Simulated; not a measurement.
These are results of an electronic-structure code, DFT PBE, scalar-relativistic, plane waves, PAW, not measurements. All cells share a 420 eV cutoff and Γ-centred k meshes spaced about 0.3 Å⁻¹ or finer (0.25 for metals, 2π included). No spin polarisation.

A search for RbAg4 relaxed 38 candidates briefly (structure types from databases with the species swapped, elements ordered on the sites of database types, cells proposed by chemical analogy and random cells on Wyckoff sites, of up to 10 atoms) and refined the best few, then tested the leader with random kicks.

The zero of energy is the elements' standard structures at the same level; no fitted shifts are applied.

Question: What is the best cell found for RbAg4?

Answer: Space group Cm (No. 8), monoclinic, a = 9.693 Å, b = 5.597 Å, c = 7.055 Å, β = 119.2°. Rb is surrounded by 4 Ag at 3.39–3.64 Å and 9 Ag at 4.03–4.38 Å; Ag on a site of symmetry 1 is surrounded by 6 Ag at 2.79–2.84 Å, 1 Rb at 3.64 Å and 2 Rb at 4.03–4.08 Å; Ag on a site of symmetry m has 6 Ag at 2.83–2.84 Å, 1 Rb at 3.39 Å and 3 Rb at 4.20–4.38 Å; Ag on a second site of symmetry m has 6 Ag at 2.79–2.84 Å, 1 Rb at 3.57 Å and 2 Rb at 4.03 Å. It came from a random cell (P-62m), after a further fall when its atoms were moved at random. Its energy over the elements is +0.09 eV/atom, and it has no gap on the mesh. Its phonons weren't computed. 5 other screened cells within 0.15 eV/atom of the leader went unrefined.

```
CELL_PARAMETERS angstrom
4.84646 -2.79840 0.00000
4.84646 2.79840 0.00000
-3.44374 0.00000 6.15741
ATOMIC_POSITIONS crystal
Rb 0.36368 0.36368 0.50514
Ag 0.02838 0.52890 0.98235
Ag 0.55415 0.55415 0.05497
Ag 0.02557 0.02557 0.97529
Ag 0.52890 0.02838 0.98235
```

It is the lowest found for this formula, but the separate elements lie lower; larger cells weren't tried. The runs of the search kept here took about 260 CPU minutes on Intel(R) Xeon(R) Platinum 8259CL CPU @ 2.50GHz (Skylake/Cascade Lake), a shared host. Some types were kept out of the candidates beforehand, so the set may lack a known form.
